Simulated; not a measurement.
The relaxed structure here is a generated cell of Rh: the first start was made by placing the elements on the sites of a structure type, and the end was not matched to a known phase here, so it may be hypothetical. Known forms of Rh include space group No. 225.

One stationary structure of Rh. Space group Ibam (No. 72). Calculation: PBE (plane waves to 420 eV, PAW, scalar-relativistic).

```xyz
6
Lattice="-2.3898 3.5154 2.5982 2.3898 -3.5154 2.5982 2.3898 3.5154 -2.5982" Properties=species:S:1:pos:R:3 pbc="T T T"
Rh     0.0000     0.0000     3.8973
Rh     0.0000     0.0000     1.2991
Rh     2.7904     1.2143     0.0000
Rh     1.9892     1.2143     2.5982
Rh     0.4006     2.3011     0.0000
Rh    -0.4006     2.3011     2.5982
```

```yaml
volume_per_atom: 14.55 Å³
band_gap: no gap (metallic)
Density of states at the Fermi level: about 1.3 states/eV/atom (0.05 eV Fermi–Dirac broadening, 13×13×13 k-mesh)
shortest_distances: Rh–Rh 2.56 Å
k-mesh: 13×13×13
```

Band energies at high-symmetry points (eV from the Fermi level; labels of this space group; no spin-orbit coupling), from −5 eV up to 3.4 eV:

```json
[
 {"point": "Γ", "energies": "-4.81 -4.30 -4.07 -3.79 -3.63 -3.41 -3.18 -3.05 -3.04 -3.03 -2.81 -2.76 -2.61 -2.00 -1.99 -1.95 -1.72 -1.60 -1.59 -1.23 -1.03 -0.92 -0.05 0.18 0.52 0.59 0.80 3.32"},
 {"point": "X", "energies": "-4.89 -4.59 -4.33 -3.68 -3.41 -3.19 -2.94 -2.85 -2.83 -2.37 -2.13 -1.66 -1.62 -1.61 -1.48 -1.47 -1.39 -1.08 -0.41 -0.33 -0.13 0.39 0.46 0.60 0.71 0.88 2.12 2.93"},
 {"point": "F0", "energies": "-4.68 -3.75 -3.70 -3.63 -3.61 -3.41 -3.29 -3.02 -2.40 -2.36 -2.09 -2.02 -1.71 -1.65 -1.43 -1.30 -0.95 -0.93 -0.61 -0.25 -0.09 -0.06 0.25 0.56 0.71 0.77 0.99 3.08"},
 {"point": "Σ0", "energies": "-4.68 -3.75 -3.70 -3.63 -3.61 -3.41 -3.29 -3.02 -2.40 -2.36 -2.09 -2.02 -1.71 -1.65 -1.43 -1.30 -0.95 -0.93 -0.61 -0.25 -0.09 -0.06 0.25 0.56 0.71 0.77 0.99 3.08"},
 {"point": "Λ0", "energies": "-4.93 -4.65 -4.63 -4.13 -3.77 -3.64 -3.46 -3.24 -3.19 -2.92 -2.12 -2.10 -1.95 -1.90 -1.86 -1.58 -1.32 -1.07 -0.84 -0.60 -0.16 -0.01 0.27 0.44 0.56 0.81 1.09 1.12 2.54"},
 {"point": "G0", "energies": "-4.93 -4.65 -4.63 -4.13 -3.77 -3.64 -3.46 -3.24 -3.19 -2.92 -2.12 -2.10 -1.95 -1.90 -1.86 -1.58 -1.32 -1.07 -0.84 -0.60 -0.16 -0.01 0.27 0.44 0.56 0.81 1.09 1.12 2.54"},
 {"point": "R", "energies": "-4.71 -4.71 -4.35 -4.35 -4.20 -4.20 -3.47 -3.47 -3.12 -3.12 -2.82 -2.82 -2.02 -2.02 -1.91 -1.91 -1.46 -1.46 -1.18 -1.18 -0.67 -0.67 -0.13 -0.13 0.58 0.58 0.75 0.75 2.73 2.73"},
 {"point": "W", "energies": "-4.94 -4.94 -4.88 -4.88 -4.60 -4.60 -3.90 -3.90 -3.55 -3.55 -3.08 -3.08 -2.76 -2.76 -1.96 -1.96 -1.90 -1.90 -1.62 -1.62 -1.09 -1.09 -0.42 -0.42 -0.10 -0.10 0.47 0.47 0.98 0.98 1.09 1.09"}
]
```

No spin polarisation in the result.

The run could not lose the symmetry of its start: the end is stationary, and may be a saddle point rather than a minimum.

It was reached from a disturbed copy of a P6/mmm (No. 191) cell, against which it lies -0.05 eV/atom.
